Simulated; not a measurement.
Sc₂C: computed property card

Sc2C:
```yaml
crystal:
  lattice:
    - [3.57571, 0.00000, 0.00000]
    - [0.00000, 3.57571, 0.00000]
    - [0.00000, 0.00000, 6.41392]
  atoms:
    - { symbol: Sc, position: [0.00000, 0.00000, 0.00000] }
    - { symbol: Sc, position: [0.50000, 0.50000, 0.00000] }
    - { symbol: Sc, position: [0.50000, 0.00000, 0.37529] }
    - { symbol: Sc, position: [0.00000, 0.50000, 0.62471] }
    - { symbol: C, position: [0.50000, 0.00000, 0.73052] }
    - { symbol: C, position: [0.00000, 0.50000, 0.26948] }
```

Space group P4/nmm (No. 129); conventional cell a = b = 3.576 Å, c = 6.414 Å, α = β = γ = 90.00°.

Method: plane-wave PAW LDA. The cell and atoms are relaxed at this level. Other levels are named where they apply.

Cell and energy:

| Quantity | Result |
|---|---|
| Volume per atom | 13.67 Å³ |
| Density | 4.13 g/cm³ |
| Formation energy from the elements (no fitted shifts) | -0.088 eV/atom |

Electronic structure:

| Property | Result |
|---|---|
| Electronic character | metallic (no gap) |
| Density of states at the Fermi level | 0.47 states/eV per atom (mean over ±0.08 eV) |

Mechanics:

| Item | Value |
|---|---|
| Bulk modulus (Birch–Murnaghan fit) | 124 GPa |
| Pressure derivative B′ | 3.9 |

Phonons:

| Item | Value |
|---|---|
| Highest zone-centre frequency | 437 cm⁻¹ |
| Zone-centre stability | unstable, softest mode 119i cm⁻¹ |

The cell is a constructed one: a structure type filled with these elements; neither database checked (COD, Materials Project) lists it. Its standing as an ambient phase is unchecked. Symmetry was held in the LDA relaxation. No spin polarisation was allowed. As this level gives no gap, phonon frequencies hold no LO–TO term and depend on the k-mesh and smearing (Fermi–Dirac, 0.1 eV here). The references are the lowest solids computed at this level, not always the standard phases.

Potentials: the earlier of the program's two PAW sets. The files were generated under PBE; for other functionals the program regenerates the frozen cores, and for LDA and PBEsol the local potential too.
